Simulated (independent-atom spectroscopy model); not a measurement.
**Ba₃Ca₂Si₂N₆: microprobe k-ratios**

Material: Ba₃Ca₂Si₂N₆, density 4.572 g/cm³ (from a DFT-relaxed cell). Simulated microprobe data: single-scattering Monte Carlo (8000 tracks, Dirac elastic cross sections, Joy-Luo stopping), k-ratios against notional pure-element standards, absorption on the way out, no fluorescence or Coster-Kronig feeding. H to Be give no line. Absorption of lines under 1 keV comes from tables that are poor there, so their k-ratios are uncertain by tens of per cent; lines near an edge of the matrix are ill-defined too.

Input settings:

```yaml
task: "epma"
elements: ["Ba", "Ca", "Si", "N"]
counts: [3, 2, 2, 6]
density: 4.572   # g/cm^3
beam_energy: 10.0   # keV
take_off_angle: 40   # deg
```

Beam 10 keV at normal incidence, take-off angle 40°.

```
 line  mass share (%)  k-ratio  k / mass fraction  escaping fraction  mean depth (nm)
Ba Lα            65.2    0.544               0.83               0.97              140
Ca Kα            12.7    0.145               1.14               0.95              160
Si Kα             8.9   0.0831               0.94               0.74              190
 N Kα            13.3   0.0774               0.58               0.33              220
```

Run: 0.67 s of CPU time on 1 thread of Intel(R) Xeon(R) Processor @ 2.60GHz (shared host), peak memory 0.87 GiB. The time includes the standards where they had not yet been cached.
